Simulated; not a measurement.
A starting guess for Mg:

```xyz
2
Lattice="3.2093 0.0000 0.0000 -1.6046 2.7793 0.0000 0.0000 0.0000 5.2106" Properties=species:S:1:pos:R:3 pbc="T T T"
Mg     0.0000     1.8529     1.3027
Mg     1.6046     0.9264     3.9080
```

Problem. What pressure does the unnamed program at the PBE level (PAW) find here?

Solution. -0.5 GPa.

Problem. Cell and atoms are relaxed under the start's symmetry. What changes?

Solution. The volume shrinks by 1.3 % and the energy changes by -1 meV/atom; space group P6_3/mmc. Structure at the end of this first relaxation, on a coarse k-mesh (12×12×7); its axial ratio c/a isn't converged and comes out too small:
```xyz
2
Lattice="3.2128 0.0000 0.0000 -1.6064 2.7824 0.0000 0.0000 0.0000 5.1298" Properties=species:S:1:pos:R:3 pbc="T T T"
Mg     0.0000     1.8549     1.2824
Mg     1.6064     0.9275     3.8473
```

Symmetry was held in the PBE relaxation.

Potentials: the later of the program's two PAW sets.
